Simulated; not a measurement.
**Compressing PtPb**

Theory: DFT PBEsol, scalar-relativistic, plane waves, PAW. Run with 420 eV cutoff, 12×12×6 k-mesh, Gaussian smearing of 0.10 eV, no spin polarisation.

Starting point, cell and atoms relaxed:

```
CELL_PARAMETERS angstrom
3.74313 0.00000 0.00000
-1.87157 3.24165 0.00000
0.00000 0.00000 7.26614
ATOMIC_POSITIONS crystal
Pt 0.33333 0.66667 0.25000
Pt 0.66667 0.33333 0.75000
Pb 0.00000 0.00000 0.00000
Pb 0.00000 0.00000 0.50000
```

Cell and atoms are relaxed at each pressure within the symmetry of the start, at zero temperature, so transitions that lower the symmetry aren't seen. The k-mesh given is that at zero pressure and may differ at others. a, b and c are the lengths of the cell vectors above. 

Spin–orbit coupling is left out, which can shift energies with elements as heavy as these.

| P (GPa) | V (Å³/atom) | V/V0 | a (Å) | b (Å) | c (Å) |
| --- | --- | --- | --- | --- | --- |
| -3 | 22.92 | 1.040 | 3.832 | 3.832 | 7.210 |
| 0 | 22.04 | 1.000 | 3.743 | 3.743 | 7.266 |
| 3 | 21.32 | 0.967 | 3.661 | 3.661 | 7.347 |
| 8 | 20.31 | 0.921 | 3.542 | 3.542 | 7.477 |
| 15 | 18.54 | 0.841 | 3.163 | 3.163 | 8.558 |
| 30 | 17.26 | 0.783 | 3.046 | 3.046 | 8.592 |
| 60 | 15.69 | 0.712 | 2.920 | 2.920 | 8.504 |

Q: Does one equation of state fit all points?

A: No: a third-order Birch–Murnaghan curve misses by up to 2.1 GPa, so the compression isn't smooth over this range.

Q: Which cell vector or vectors give way most up to 60 GPa?

A: a and b: the changes are a -22.0 %, b -22.0 %, c +17.0 %.

Time and hardware: 7 of the runs behind this (inputs of 4 atoms) took 53 s to 2.6 min of wall time each (median 80 s), on one thread of Arm Neoverse V2. Of these: PBEsol cell relaxation, 76 s. Launch command: `dft run input.yaml --threads 1 --pin off --max-ram 2560MiB --backend cpu --events-out ev --progress --plain --runs-dir out`. The hosts were shared, so the times are rough. The program was a development build.
